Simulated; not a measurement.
Input file for the unnamed code:

Unnamed-code input:
```yaml
crystal:
  lattice:
    - [6.999142694, 0.0, 0.0]
    - [0.0, 6.999142694, 0.0]
    - [0.0, 0.0, 3.6610096146]
  atoms:
    - { symbol: Hf, position: [0.6732923261, 0.8267076739, 0.5] }
    - { symbol: Hf, position: [0.3267076739, 0.1732923261, 0.5] }
    - { symbol: Hf, position: [0.1732923261, 0.6732923261, 0.5] }
    - { symbol: Hf, position: [0.8267076739, 0.3267076739, 0.5] }
    - { symbol: Hf, position: [0.5, 0.5, 0.0] }
    - { symbol: Hf, position: [0.0, 0.0, 0.0] }
    - { symbol: Si, position: [0.6235728038, 0.1235728038, 0.0] }
    - { symbol: Si, position: [0.3764271962, 0.8764271962, 0.0] }
    - { symbol: Si, position: [0.8764271962, 0.6235728038, 0.0] }
    - { symbol: Si, position: [0.1235728038, 0.3764271962, 0.0] }
kpoints:
  mp_grid: { grid: [6, 6, 11] }
hamiltonian:
  xc: r2scan
  pseudopotentials: { kind: paw }
scf:
  occupations: { method: gaussian, width: 0.05 }
relax:
  f_tol: 0.01
  max_steps: 60
  cell: { stress_tol: 0.015 }
output: { eigenvalues: true }
```

Output (shortened):

```
Relaxation: its limit of steps is 60 (relax.max_steps)
Pseudopotentials: kind: paw
Pseudopotential: Hf, paw, valence charge 26
Pseudopotential: Si, paw, valence charge 4
Functional definition: r2SCAN
Crystal: 10 atoms, lattice volume = 179.346 Å³
Basis set: ecut = 500 eV, 4561 PW (Γ), exchange–correlation on 216×216×108 points (64 copies of the dense FFT grid, shifted against one another)
Bands: 104, of which v1, the nominal top of the filled ones, is band 86 counted from 1 (85 counted from 0)
Symmetry: 16 space group operations
Space group: P4/mbm (ITA 127), of the structure as read, at distance tolerance 5.6e-5 Å
k-points: 60 of 396
PAW frozen core: Hf, regenerated for the run's functional
PAW frozen core: Si, regenerated for the run's functional
Initial wavefunctions: pseudopotential atomic-orbital guess
Eigensolver: davidson
Functional: x = r2scan, c = r2scan; τ floored in thin density (d = 2e-4 eV/Å³)
all-band conjugate gradients solve this SCF's bands
SCF 1 converged in 9 iterations: F = -96963.067887 eV  dr2 = 2.78e-8
relax step   1: F+E_penalty+E_count = -96963.06788660 eV  Δ(F+E_penalty+E_count) = +0.000e0 eV  max|allowed force component| = 1.011e-2 eV/Å  Δτ_max = 0.0000 Å  P = +0.038 GPa  Ω = 179.346 Å³  (9 SCF iters, dr2 threshold 1.00e-7 eV, accepted)
density extrapolation: transplant  |δρ|_rms = 3.199e-2 e/Å³  SAD shift = 2.557e-2 e/Å³
Crystal: 10 atoms, lattice volume = 179.510 Å³
Basis set: ecut = 500 eV, 4553 PW (Γ), exchange–correlation on 216×216×108 points (64 copies of the dense FFT grid, shifted against one another)
Initial density: handed on by an earlier stage of this run
Initial wavefunctions: those handed on with the density
the search or the solves at the SCF's close seem to have found levels that the self-consistency loop had missed (the run counts 1) …
SCF 2 converged in 6 iterations: F = -96963.067712 eV  dr2 = 9.85e-8
relax step   2: F+E_penalty+E_count = -96963.06771240 eV  Δ(F+E_penalty+E_count) = +1.742e-4 eV  max|allowed force component| = 1.883e-2 eV/Å  Δτ_max = 0.0046 Å  P = +0.000 GPa  Ω = 179.510 Å³  energy of the carried Pulay correction = -1.337e-5 eV  (6 SCF …
density extrapolation: transplant  |δρ|_rms = 3.204e-2 e/Å³  SAD shift = 1.500e-2 e/Å³
Crystal: 10 atoms, lattice volume = 179.440 Å³
SCF 3 converged in 11 iterations: F = -96963.068249 eV  dr2 = 9.79e-13
relax step   3: F+E_penalty+E_count = -96963.06824934 eV  Δ(F+E_penalty+E_count) = -3.627e-4 eV  max|allowed force component| = 1.546e-3 eV/Å  Δτ_max = 0.0019 Å  P = +0.005 GPa  Ω = 179.440 Å³  energy of the carried Pulay correction = -7.678e-6 eV  (11 SCF iters, accepted)
density extrapolation: transplant  |δρ|_rms = 3.201e-2 e/Å³  SAD shift = 6.258e-4 e/Å³
Crystal: 10 atoms, lattice volume = 179.455 Å³
SCF 4 converged in 6 iterations: F = -96963.068253 eV  dr2 = 1.20e-10
relax step   4: F+E_penalty+E_count = -96963.06825259 eV  Δ(F+E_penalty+E_count) = -3.245e-6 eV  max|allowed force component| = 3.179e-4 eV/Å  Δτ_max = 0.0002 Å  P = -0.003 GPa  Ω = 179.455 Å³  energy of the carried Pulay correction = -8.873e-6 eV  (6 SCF …
Crystal: 10 atoms, lattice volume = 179.455 Å³
Initial wavefunctions: pseudopotential atomic-orbital guess (no wavefunctions were taken with the density)
SCF 5 converged in 5 iterations: F = -96963.068263 eV  dr2 = 1.51e-12
relax step   5: F+E_penalty+E_count = -96963.06826328 eV  Δ(F+E_penalty+E_count) = -1.069e-5 eV  max|allowed force component| = 3.178e-4 eV/Å  Δτ_max = 0.0000 Å  P = -0.003 GPa  Ω = 179.455 Å³  stress off target by 3.06e-3 GPa  SCF on the basis re-selected at …
SCF converged after 5 iterations
Stability not checked: this state was not tested for a lower state beside it, because too few of the mixer's solves of this state at the end of the SCF gave a …
Free energy (F): -96963.068263 eV
Harris-Foulkes:  -96963.068263 eV  (|F-HF|=1.46e-11)
Internal energy: -96963.060243 eV  (E = F + TS)
E sigma→0 (E₀):  -96963.064253 eV
Entropy (-TS):   -0.008020 eV (-0.802 meV/atom)
Fermi energy:    17.854298 eV
--- Per-component energies (eV) ---
  E_band       = 61.475404
  E_kinetic    = 2715.271789
  E_local      = -33729.292645  (includes V_loc(G=0)·N_el)
  E_nonlocal   = -7393.755187
  E_hartree    = 15909.823578
  E_xc         = -1912.283912
  E_vxc        = -1968.035380  (∫ρ·V_xc dr)
  E_paw        = -43788.380484  (= ΣΔE_a)
  E_vpaw       = 8523.006619  (= ΣTr[D̂ρ^β])
  E_aug_tail   = 0.000010  (compensation charges beyond the density's cutoff)
  E_vtau       = 94.633059  (kinetic-family band-sum trace: ∫τ·v_τ [+ j·A + Jᵃ·Aᵃ] dr)
  E_ewald      = -28766.066791
  E_core_change = 1.623399  (= ΣΔE_core)
  E_smearing   = -0.008020  (= −TS)
  E_closure    = 0.000000  (closes the sum)
  Σ components = -96963.068263   (vs F -96963.068263, Δ=0.00e0)
--- Forces (eV/Å), atoms counted from 1 ---
  atom   1  Hf     0.00031779    -0.00031779     0.00000000
  atom   2  Hf    -0.00031779     0.00031779     0.00000000
  atom   3  Hf     0.00031779     0.00031779     0.00000000
  atom   4  Hf    -0.00031779    -0.00031779     0.00000000
  atom   5  Hf     0.00000000     0.00000000     0.00000000
  atom   6  Hf     0.00000000     0.00000000     0.00000000
  atom   7  Si     0.00023692     0.00023692     0.00000000
  atom   8  Si    -0.00023692    -0.00023692     0.00000000
  atom   9  Si    -0.00023692     0.00023692     0.00000000
  atom  10  Si     0.00023692    -0.00023692     0.00000000
  max |Σ_I F_I| component: 1.39e-17 eV/Å
--- Stress (GPa, compression-positive) ---
       -0.003058       0.000000       0.000000
        0.000000      -0.003058       0.000000
        0.000000       0.000000      -0.002283
  P = ⅓ Tr σ = -0.0028 GPa (-0.028 kbar)
  The stress holds the Pulay correction. Without it, at fixed plane waves, as pw.x and ABINIT print it: P = -0.0158 GPa
  The stress includes an estimate of the error left by incomplete SCF convergence (largest component  0.0000 GPa …
--- Band table (eV; the first three rows and the last of 60) ---
  k-point 0: bands = ["-45.4291", "-45.4184", "-45.4174", "-45.4174", "-45.2107", "-45.2063", "-13.6567", "-13.6567", "-13.6357", "-13.5461", "-13.5169", "-13.4597", "-13.4597", "-13.4580", "-13.4571", "-13.4571", "-13.4390", "-13.3350", "-13.2696", …
  k-point 1: bands = ["-45.4285", "-45.4181", "-45.4171", "-45.4171", "-45.2105", "-45.2064", "-13.6463", "-13.6463", "-13.6338", "-13.5549", "-13.5143", "-13.5006", "-13.5006", "-13.4680", "-13.4610", "-13.4396", "-13.4396", "-13.3341", "-13.2525", …
  k-point 2: bands = ["-45.4269", "-45.4174", "-45.4165", "-45.4165", "-45.2099", "-45.2068", "-13.6285", "-13.6195", "-13.6195", "-13.5736", "-13.5588", "-13.5588", "-13.5125", "-13.5121", "-13.4946", "-13.4285", "-13.4285", "-13.3315", "-13.2189", …
  k-point 59: bands = ["-45.4184", "-45.4184", "-45.4144", "-45.4144", "-45.2079", "-45.2079", "-13.7297", "-13.7297", "-13.5836", "-13.5836", "-13.5661", "-13.5661", "-13.5569", "-13.5569", "-13.4085", "-13.4085", "-13.3898", "-13.3898", "-13.2800", …
  band table: 104 of 104 bands, residual norms ≤ 1.0e-3 eV
--- Relaxed structure (4 steps of the walk, 3 accepted, 1 SCFs on fresh bases) ---
  F+E_penalty+E_count = -96963.06826328 eV   max|allowed force component| = 3.178e-4 eV/Å   (the final SCF, on the basis selected at the relaxed cell)
to start a new deck from the relaxed geometry:
  cell:  # Å, volume = 179.4549 Å³
    - [6.9946660000824075, 0.0, 0.0]
    - [0.0, 6.9946660000824075, 0.0]
    - [0.0, 0.0, 3.667932575445744]
  atoms:
    - { symbol: Hf, position: [0.6730931154501117, 0.8269068845498881, 0.5] }
    - { symbol: Hf, position: [0.3269068845498881, 0.17309311545011183, 0.5] }
    - { symbol: Hf, position: [0.17309311545011183, 0.6730931154501117, 0.5] }
    - { symbol: Hf, position: [0.8269068845498881, 0.3269068845498881, 0.5] }
    - { symbol: Hf, position: [0.5, 0.5, 0.0] }
    - { symbol: Hf, position: [0.0, 0.0, 0.0] }
    - { symbol: Si, position: [0.6237035851861612, 0.1237035851861613, 0.0] }
    - { symbol: Si, position: [0.3762964148138387, 0.8762964148138386, 0.0] }
    - { symbol: Si, position: [0.8762964148138386, 0.6237035851861612, 0.0] }
    - { symbol: Si, position: [0.1237035851861613, 0.3762964148138387, 0.0] }
```

Cost: roughly 16 core-minutes on shared cores.

The first step of the workflow began from a Materials Project structure, measured or hypothetical; the Crystallography Open Database copy checked does not list it. Its standing as an ambient phase is unchecked. The cell was relaxed with r²SCAN under the symmetry of its start; whether a distortion lowers the energy is not shown. The run is not spin-polarised. Spin–orbit coupling is left out wherever it is not named.

Potentials: the later of the program's two PAW sets.

The unnamed code is a plane-wave DFT program.
